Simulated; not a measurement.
Input:

Input:
```yaml
crystal:
  lattice:
    - [7.0180772105, 0.0, 0.0]
    - [0.0, 4.7978387149, 0.0]
    - [0.0, 0.0, 4.9388122675]
  atoms:
    - { symbol: Al, position: [0.3907445451, 0.2521243912, 0.0310031668] }
    - { symbol: Al, position: [0.6092554549, 0.7478756088, 0.9689968332] }
    - { symbol: Al, position: [0.1092554549, 0.2478756088, 0.5310031668] }
    - { symbol: Al, position: [0.8907445451, 0.7521243912, 0.4689968332] }
    - { symbol: Al, position: [0.8907445451, 0.2478756088, 0.9689968332] }
    - { symbol: Al, position: [0.1092554549, 0.7521243912, 0.0310031668] }
    - { symbol: Al, position: [0.6092554549, 0.2521243912, 0.4689968332] }
    - { symbol: Al, position: [0.3907445451, 0.7478756088, 0.5310031668] }
    - { symbol: O, position: [0.6540776099, 0.1070229752, 0.1019515881] }
    - { symbol: O, position: [0.3459223901, 0.8929770248, 0.8980484119] }
    - { symbol: O, position: [0.8459223901, 0.3929770248, 0.6019515881] }
    - { symbol: O, position: [0.1540776099, 0.6070229752, 0.3980484119] }
    - { symbol: O, position: [0.1540776099, 0.3929770248, 0.8980484119] }
    - { symbol: O, position: [0.8459223901, 0.6070229752, 0.1019515881] }
    - { symbol: O, position: [0.3459223901, 0.1070229752, 0.3980484119] }
    - { symbol: O, position: [0.6540776099, 0.8929770248, 0.6019515881] }
    - { symbol: O, position: [0.0, 0.0498683252, 0.25] }
    - { symbol: O, position: [0.0, 0.9501316748, 0.75] }
    - { symbol: O, position: [0.5, 0.4501316748, 0.75] }
    - { symbol: O, position: [0.5, 0.5498683252, 0.25] }
kpoints:
  mp_grid: { grid: [4, 6, 6] }
  band_path:
    path:
      - [[0.0, 0.0, 0.0], [0.5, 0.0, 0.0], [0.5, 0.5, 0.0], [0.0, 0.5, 0.0], [0.0, 0.0, 0.0], [0.0, 0.0, 0.5], [0.5, 0.0, 0.5], [0.5, 0.5, 0.5], [0.0, 0.5, 0.5], [0.0, 0.0, 0.5]]  # Γ-X-S-Y-Γ-Z-U-R-T-Z
      - [[0.5, 0.0, 0.0], [0.5, 0.0, 0.5]]  # X-U
      - [[0.0, 0.5, 0.0], [0.0, 0.5, 0.5]]  # Y-T
      - [[0.5, 0.5, 0.0], [0.5, 0.5, 0.5]]  # S-R
      - [VBM, CBM]
    npoints: 5
hamiltonian:
  xc: r2scan
  pseudopotentials: { kind: paw }
scf:
  n_extra_bands: 40
  convergence: { dr2_threshold: 0.0000000001 }
  occupations: { method: fixed }
checkpoint: { write: static.run }
output:
  forces: true
  stress: true
  eigenvalues: true
  cutoff_correction: 700 eV
  dos:
    e_range: [-15.0, 12.0]
    de: 0.05
    nscf_kmesh: { grid: [6, 9, 9] }
    projected: { site_lists: { cell: [Al, O] } }
```

Output (shortened):

```
Pseudopotential: Al, paw, valence charge 3
Pseudopotential: O, paw, valence charge 6
Functional definition: r2SCAN
Crystal: 20 atoms, lattice volume = 166.298 Å³
Basis set: ecut = 500 eV, 4219 PW (Γ), exchange–correlation on 216×144×160 points (64 copies of the dense FFT grid, shifted against one another)
Bands: 88, of which v1, the nominal top of the filled ones, is band 48 counted from 1 (47 counted from 0)
Symmetry: 8 space group operations
Space group: Pbcn (ITA 60), of the structure as read, at distance tolerance 5.5e-5 Å
k-points: 48 of 144
SCF iter   1: F=—  HF=-11178.188694 eV  |F-HF|=—  |Δ(HF+E_count)|=         —  Δρ=8.48e-3  dr2=1.14e-1  dr2_τ=1.24e0  ethr=1.77e-3  ⟨swp⟩=4.2  Hψ=15849  notcnv=0  defer=1702
preconditioner: auto → Resta (q_TF=auto, 2.490 Å⁻¹)
SCF iter   2: F=—  HF=-11179.246366 eV  |F-HF|=—  |Δ(HF+E_count)|=    1.06e0  Δρ=6.01e-3  dr2=4.52e-2  dr2_τ=2.15e-3  ethr=1.19e-4  ⟨swp⟩=3.1  Hψ=7482  notcnv=0  defer=1813
SCF iter   3: F=—  HF=-11179.241562 eV  |F-HF|=—  |Δ(HF+E_count)|=   4.80e-3  Δρ=2.50e-3  dr2=7.96e-3  dr2_τ=6.46e-4  ethr=4.71e-5  ⟨swp⟩=2.5  Hψ=4907  notcnv=0  defer=1813
SCF iter   4: F=—  HF=-11179.240107 eV  |F-HF|=—  |Δ(HF+E_count)|=   1.45e-3  Δρ=8.78e-4  dr2=9.96e-4  dr2_τ=1.92e-4  ethr=8.29e-6  ⟨swp⟩=2.2  Hψ=4990  notcnv=0  defer=1814
SCF iter   5: F=—  HF=-11179.239891 eV  |F-HF|=—  |Δ(HF+E_count)|=   2.16e-4  Δρ=3.84e-4  dr2=2.34e-4  dr2_τ=5.68e-6  ethr=1.04e-6  ⟨swp⟩=2.7  Hψ=4599  notcnv=0  defer=1739
SCF iter   6: F=—  HF=-11179.239835 eV  |F-HF|=—  |Δ(HF+E_count)|=   5.63e-5  Δρ=5.54e-5  dr2=3.45e-6  dr2_τ=4.87e-7  ethr=2.44e-7  ⟨swp⟩=2.0  Hψ=4512  notcnv=0  defer=1647
SCF iter   7: F=—  HF=-11179.239911 eV  |F-HF|=—  |Δ(HF+E_count)|=   7.64e-5  Δρ=1.05e-5  dr2=1.58e-7  dr2_τ=7.36e-9  ethr=3.60e-9  ⟨swp⟩=2.2  Hψ=5483  notcnv=0  defer=1640
SCF iter   8: F=—  HF=-11179.239911 eV  |F-HF|=—  |Δ(HF+E_count)|=   3.36e-8  Δρ=2.39e-6  dr2=7.87e-9  dr2_τ=7.66e-10  ethr=1.64e-10  ⟨swp⟩=2.0  Hψ=4850  notcnv=0  defer=1640
SCF iter   9: F=-11179.239911 eV  HF=-11179.239911 eV  |F-HF|=4.00e-11  |Δ(HF+E_count)|=   1.66e-9  Δρ=2.48e-7  dr2=8.31e-11  dr2_τ=4.50e-12  ethr=1.00e-12  ⟨swp⟩=11.9  Hψ=31819  notcnv=0
SCF 1 converged in 9 iterations: F = -11179.239911 eV  dr2 = 8.31e-11
NSCF: frozen V_eff on 64 k-points
NSCF: frozen V_eff on 64 k-points
NSCF: frozen V_eff on 58 k-points
NSCF: frozen V_eff on 13 k-points
NSCF: frozen V_eff on 10 k-points
NSCF: frozen V_eff on 9 k-points
NSCF: frozen V_eff on 7 k-points
NSCF: frozen V_eff on 7 k-points
NSCF: frozen V_eff on 70 k-points
NSCF: frozen V_eff on 100 k-points
SCF converged after 9 iterations
Free energy (F): -11179.239911 eV
Harris-Foulkes:  -11179.239911 eV  (|F-HF|=4.00e-11)
Internal energy: -11179.239911 eV  (E = F + TS)
E sigma→0 (E₀):  -11179.239911 eV
Estimated correction to a cutoff of 700 eV: -0.045568 eV
Fermi energy:    7.931260 eV
--- Per-component energies (eV) ---
  E_band       = 116.516346
  E_kinetic    = 2385.501897
  E_local      = -3859.848492  (includes V_loc(G=0)·N_el)
  E_nonlocal   = 636.102223
  E_hartree    = 1449.560507
  E_xc         = -1202.886756
  E_vxc        = -1557.869834  (∫ρ·V_xc dr)
  E_paw        = -5712.373314  (= ΣΔE_a)
  E_vpaw       = -480.631627  (= ΣTr[D̂ρ^β])
  E_aug_tail   = 0.012786  (compensation charges beyond the density's cutoff)
  E_vtau       = 94.127868  (kinetic-family band-sum trace: ∫τ·v_τ [+ j·A + Jᵃ·Aᵃ] dr)
  E_ewald      = -4874.444607
  E_core_change = -0.864155  (= ΣΔE_core)
  E_smearing   =  0.000000  (= −TS)
  E_closure    = 0.000000  (closes the sum)
  Σ components = -11179.239911   (vs F -11179.239911, Δ=0.00e0)
  [band-id]    e_kinetic+e_local+e_nonlocal+2·e_hartree+e_vxc+e_vpaw+e_augmentation_tail+e_vtau = 116.515835   (vs E_band 116.516346, Δ=-5.11e-4)
--- Forces (eV/Å), atoms counted from 1 ---
  atom   1  Al     0.00031751     0.00074434     0.00019471
  atom   2  Al    -0.00031751    -0.00074434    -0.00019471
  atom   3  Al    -0.00031751    -0.00074434     0.00019471
  atom   4  Al     0.00031751     0.00074434    -0.00019471
  atom   5  Al     0.00031751    -0.00074434    -0.00019471
  atom   6  Al    -0.00031751     0.00074434     0.00019471
  atom   7  Al    -0.00031751     0.00074434    -0.00019471
  atom   8  Al     0.00031751    -0.00074434     0.00019471
  atom   9  O      0.00119553     0.00076409     0.00005267
  atom  10  O     -0.00119553    -0.00076409    -0.00005267
  atom  11  O     -0.00119553    -0.00076409     0.00005267
  atom  12  O      0.00119553     0.00076409    -0.00005267
  atom  13  O      0.00119553    -0.00076409    -0.00005267
  atom  14  O     -0.00119553     0.00076409     0.00005267
  atom  15  O     -0.00119553     0.00076409    -0.00005267
  atom  16  O      0.00119553    -0.00076409     0.00005267
  atom  17  O      0.00000000    -0.00020805     0.00000000
  atom  18  O      0.00000000     0.00020805     0.00000000
  atom  19  O      0.00000000     0.00020805     0.00000000
  atom  20  O      0.00000000    -0.00020805     0.00000000
  max |Σ_I F_I| component: 3.25e-19 eV/Å
--- Stress (GPa, compression-positive) ---
       -0.005136       0.000000       0.000000
        0.000000       0.006925       0.000000
        0.000000       0.000000      -0.000109
  P = ⅓ Tr σ = 0.0006 GPa (0.006 kbar)
--- Band table (eV; the first three rows and the last of 48) ---
  k-point 0: bands = ["-12.4564", "-11.3194", "-10.5690", "-10.3243", "-10.2564", "-10.0510", "-9.7850", "-9.6495", "-9.6438", "-9.5845", "-9.5443", "-9.2526", "1.5137", "1.5266", "1.5931", "1.6270", "2.5227", "2.6981", "2.7537", "2.8371", "2.9995", "3.0246", …
  k-point 1: bands = ["-12.3614", "-11.2377", "-10.6318", "-10.5158", "-10.2164", "-9.9595", "-9.8744", "-9.7441", "-9.6851", "-9.5660", "-9.4536", "-9.2779", "1.4882", "1.5128", "1.7825", "1.9805", "2.2595", "2.6830", "2.7613", "2.8280", "3.0350", "3.2153", …
  k-point 2: bands = ["-12.0859", "-11.1448", "-11.0038", "-10.3699", "-10.2483", "-10.1059", "-10.0030", "-9.7982", "-9.6332", "-9.5180", "-9.4276", "-9.3569", "1.4085", "1.7068", "1.8309", "2.3343", "2.5523", "2.6750", "2.7845", "2.8753", "3.0613", …
  k-point 47: bands = ["-10.8404", "-10.8404", "-10.8404", "-10.8404", "-10.4943", "-10.4943", "-10.4943", "-10.4943", "-9.4478", "-9.4478", "-9.4478", "-9.4478", "1.8753", "1.8753", "1.8753", "1.8753", "3.0033", "3.0033", "3.0033", "3.0033", "3.7880", …
```

Cost: about 5 core-minutes (a rough figure) on shared cores.

The workflow started from a Materials Project entry (that database holds measured and hypothetical structures alike); the Crystallography Open Database copy checked does not list it. It is not the phase usual at ambient conditions (space group No. 167). Symmetry was held in the r²SCAN relaxation; whether a distortion lowers the energy is not shown.

Potentials: the later of the program's two PAW sets.

The program is a plane-wave DFT code.
